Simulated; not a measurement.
# Calculated with an electronic-structure code: FeCu$_{2}$SnSe$_{4}$, relaxation

Input:

```yaml
crystal:
  lattice:
    - [0.0, 5.689957, 0.0]
    - [5.689957, 0.0, 0.0]
    - [2.844979, 2.844979, -5.599641]
  atoms:
    - { symbol: Cu, position: [0.75, 0.25, 0.5] }
    - { symbol: Cu, position: [0.25, 0.75, 0.5] }
    - { symbol: Fe, position: [0.0, 0.0, 0.0] }
    - { symbol: Sn, position: [0.5, 0.5, 0.0] }
    - { symbol: Se, position: [0.62593, 0.62593, 0.25976] }
    - { symbol: Se, position: [0.37407, 0.88569, 0.74024] }
    - { symbol: Se, position: [0.11431, 0.11431, 0.25976] }
    - { symbol: Se, position: [0.88569, 0.37407, 0.74024] }
  symmetry: { tolerance: 0.0003 }
kpoints:
  mp_grid: { grid: [4, 4, 4], shift: [0, 0, 0] }
magnetization:
  spin_polarized: false
scf:
  occupations: { method: cold, width: 0.15 }
hamiltonian:
  pseudopotentials: { kind: paw }
  xc: r2scan
basis:
  ecutwfc: 500
output:
  forces: true
  stress: true
  eigenvalues: true
relax:
  max_steps: 40
  cell: {}
accuracy: medium
```

Launch command:

```bash
dft run input.yaml --threads 1 --pin off --max-ram 2560MiB --backend cpu --events-out ev --progress --plain --runs-dir out
```

Origin of the cell: a known structure type with other elements, at an estimated volume, so it need not be a known compound.

Output (shortened):

```
Pseudopotentials: kind: paw
Pseudopotential: Cu, paw, valence charge 19, recommended cutoff 500 eV (meta_gga), Cu.paw
Pseudopotential: Fe, paw, valence charge 16, recommended cutoff 500 eV (meta_gga), Fe.paw
Pseudopotential: Sn, paw, valence charge 14, recommended cutoff 500 eV (meta_gga), Sn.paw
Pseudopotential: Se, paw, valence charge 16, recommended cutoff 500 eV (meta_gga), Se.paw
Functional definition: r2SCAN
  exchange = r2scan_x(k0 = k0, k1 = k1, a1 = a1)
  correlation = r2scan_c
Crystal: 8 atoms, lattice volume = 181.292 Å³
Basis set: ecut = 500 eV, 4629 PW (Γ), exchange–correlation on 180×180×216 points (64 copies of the dense FFT grid, shifted against one another)
Bands: 80, of which v1, the nominal top of the filled ones, is band 66 counted from 1 (65 counted from 0)
[… 15 lines left out …]
Initial density: superposition of atomic densities (neutral atoms: chi_scale 0, normalization atom), corrected by the library's trained network
Functional: x = r2scan, c = r2scan; τ floored in thin density (d = 2e-4 eV/Å³)
SCF iter   1: F=—  HF=-45699.947707 eV  Δρ=2.57e-2  dr2=8.83e-1  dr2_τ=5.84e-2  defer=7
SCF iter   2: F=—  HF=-45700.133413 eV  S|Δr|=    0.00e0  Δρ=2.94e-2  dr2=9.41e-1  dr2_τ=5.92e-3  defer=82
SCF iter   3: F=—  HF=-45699.965328 eV  S|Δr|=    0.00e0  Δρ=4.75e-3  dr2=4.70e-2  dr2_τ=6.33e-4  defer=82
SCF iter   4: F=—  HF=-45699.963190 eV  S|Δr|=    0.00e0  Δρ=2.51e-3  dr2=1.33e-2  dr2_τ=1.25e-4  defer=82
SCF iter   5: F=—  HF=-45699.962611 eV  S|Δr|=    0.00e0  Δρ=1.04e-3  dr2=2.43e-3  dr2_τ=4.20e-5  defer=82
SCF iter   6: F=—  HF=-45699.962564 eV  S|Δr|=    0.00e0  Δρ=3.18e-4  dr2=2.63e-4  dr2_τ=3.66e-6  defer=82
SCF iter   7: F=—  HF=-45699.962565 eV  S|Δr|=    0.00e0  Δρ=1.59e-4  dr2=4.81e-5  dr2_τ=2.95e-7  defer=82
SCF iter   8: F=—  HF=-45699.962492 eV  S|Δr|=    0.00e0  Δρ=6.58e-5  dr2=8.40e-6  dr2_τ=1.34e-7  defer=82
SCF iter   9: F=—  HF=-45699.962491 eV  S|Δr|=    0.00e0  Δρ=3.78e-5  dr2=2.89e-6  dr2_τ=2.12e-8  defer=82
SCF iter  10: F=-45699.962491 eV  HF=-45699.962491 eV  S|Δr|=    0.00e0  Δρ=2.85e-6  dr2=1.75e-8  dr2_τ=4.27e-10
relax step   1: F+E_penalty+E_count = -45699.962491 eV  Δ(F+E_penalty+E_count) = +0.000e0 eV  max|allowed force component| = 1.030e0 eV/Å  Δτ_max = 0.0000 Å  P = -0.981 GPa  Ω = 181.292 Å³  ( […]
relax step   2: F+E_penalty+E_count = -45700.538681 eV  Δ(F+E_penalty+E_count) = -5.762e-1 eV  max|allowed force component| = 4.231e-1 eV/Å  Δτ_max = 0.1411 Å  P = -1.336 GPa  Ω = 180.329 Å³ […]
relax step   3: F+E_penalty+E_count = -45700.535950 eV  Δ(F+E_penalty+E_count) = +2.731e-3 eV  max|allowed force component| = 6.304e-1 eV/Å  Δτ_max = 0.1196 Å  P = +2.925 GPa  Ω = 172.644 Å³ […]
relax step   4: F+E_penalty+E_count = -45700.652863 eV  Δ(F+E_penalty+E_count) = -1.142e-1 eV  max|allowed force component| = 1.086e-1 eV/Å  Δτ_max = 0.0614 Å  P = -0.293 GPa  Ω = 178.174 Å³ […]
relax step   5: F+E_penalty+E_count = -45700.661313 eV  Δ(F+E_penalty+E_count) = -8.450e-3 eV  max|allowed force component| = 3.060e-2 eV/Å  Δτ_max = 0.0232 Å  P = +0.121 GPa  Ω = 177.501 Å³ […]
relax step   6: F+E_penalty+E_count = -45700.662121 eV  Δ(F+E_penalty+E_count) = -8.084e-4 eV  max|allowed force component| = 5.926e-3 eV/Å  Δτ_max = 0.0039 Å  P = +0.021 GPa  Ω = 177.645 Å³ […]
relax step   7: F+E_penalty+E_count = -45700.662357 eV  Δ(F+E_penalty+E_count) = -2.360e-4 eV  max|allowed force component| = 7.220e-3 eV/Å  Δτ_max = 0.0014 Å  P = -0.002 GPa  Ω = 177.659 Å³ […]
relax step   8: F+E_penalty+E_count = -45700.661816 eV  Δ(F+E_penalty+E_count) = +5.415e-4 eV  max|allowed force component| = 7.249e-3 eV/Å  Δτ_max = 0.0000 Å  P = -0.008 GPa  Ω = 177.659 Å³  stress off target by 3.71e-2 GPa […]
SCF 8 converged in 8 iterations: F = -45700.661816 eV  dr2 = 8.16e-12
basis re-selected at this cell: Δ(F+E_penalty+E_count) = +5.415e-4 eV, ΔP = -0.006 GPa vs the last step (what re-selecting the basis moved, of the pressure what is left beyond the Pulay corre […]
SCF converged after 8 iterations
Stability not checked: this state was not tested for a lower state beside it, because cold or Methfessel-Paxton smearing, or corrected tetrahedra, fill the levels in a way that the test cannot read (fill_not_monotonic; […]
Free energy (F): -45700.661816 eV
Harris-Foulkes:  -45700.661816 eV  (|F-HF|=0.00e0)
Internal energy: -45700.676218 eV  (E = F + TS)
E sigma→0 (E₀):  -45700.666616 eV
Entropy (-TS):   0.014402 eV (1.800 meV/atom)
Fermi energy:    9.419547 eV
--- Per-component energies (eV) ---
  E_band       = -3066.140016
  E_kinetic    = 1612.223333
  E_local      = -25148.849209  (includes V_loc(G=0)·N_el)
  E_nonlocal   = -1382.893792
  E_hartree    = 11800.710093
  E_xc         = -1045.410027
  E_vxc        = -939.773081  (∫ρ·V_xc dr)
  E_paw        = -16607.959596  (= ΣΔE_a)
  E_vpaw       = -865.107423  (= ΣTr[D̂ρ^β])
  E_aug_tail   = -0.000280  (compensation charges beyond the density's cutoff)
  E_vtau       = 56.840293  (kinetic-family band-sum trace: ∫τ·v_τ [+ j·A + Jᵃ·Aᵃ] dr)
  E_ewald      = -14921.281288
  E_core_change = -7.215452  (= ΣΔE_core)
  E_smearing   = 0.014402  (= −TS)
  Σ components = -45700.661816   (vs F -45700.661816, Δ=0.00e0)
--- Forces (eV/Å), atoms counted from 1 ---
  atom   1  Cu    -0.000000     0.000000    -0.000000
  atom   2  Cu     0.000000     0.000000    -0.000000
  atom   3  Fe    -0.000000    -0.000000    -0.000000
  atom   4  Sn     0.000000    -0.000000    -0.000000
  atom   5  Se     0.001023     0.001023     0.007249
  atom   6  Se     0.001023    -0.001023    -0.007249
  atom   7  Se    -0.001023    -0.001023     0.007249
  atom   8  Se    -0.001023     0.001023    -0.007249
  max |Σ_I F_I| component: 5.72e-17 eV/Å
--- Stress (GPa, compression-positive) ---
        0.006953       0.000000       0.000000
        0.000000       0.006953       0.000000
        0.000000       0.000000      -0.037092
  P = ⅓ Tr σ = -0.0077 GPa (-0.077 kbar)
--- Relaxed structure (7 steps of the walk, 6 accepted, 1 SCFs on fresh bases) ---
  F+E_penalty+E_count = -45700.661816 eV   max|allowed force component| = 7.249e-3 eV/Å   (the final SCF, on the basis selected at the relaxed cell)
  cell:  # Å, volume = 177.6586 Å³
    - [-5.718e-15, 5.740590, 2.562e-7]
    - [5.740590, -5.718e-15, 2.562e-7]
    - [2.870295, 2.870295, -5.391046]
  atoms:
    - { symbol: Cu, position: [0.75, 0.250000, 0.5] }
    - { symbol: Cu, position: [0.250000, 0.75, 0.5] }
    - { symbol: Fe, position: [4.092e-19, 0.0, 0.0] }
    - { symbol: Sn, position: [0.500000, 0.500000, 0.0] }
    - { symbol: Se, position: [0.650917, 0.650917, 0.264489] }
    - { symbol: Se, position: [0.349083, 0.915406, 0.735511] }
    - { symbol: Se, position: [0.084594, 0.084594, 0.264489] }
    - { symbol: Se, position: [0.915406, 0.349083, 0.735511] }
```

Caveats: no spin polarisation, so a magnetic state may lie lower; the k mesh is coarse if the cell is a metal; the relaxation held the start's symmetry, so the end may be a saddle point.

The run took 6.5 min on 1 thread of Arm Neoverse V1 (shared host), peak memory 0.96 GiB, from the program's own first density.
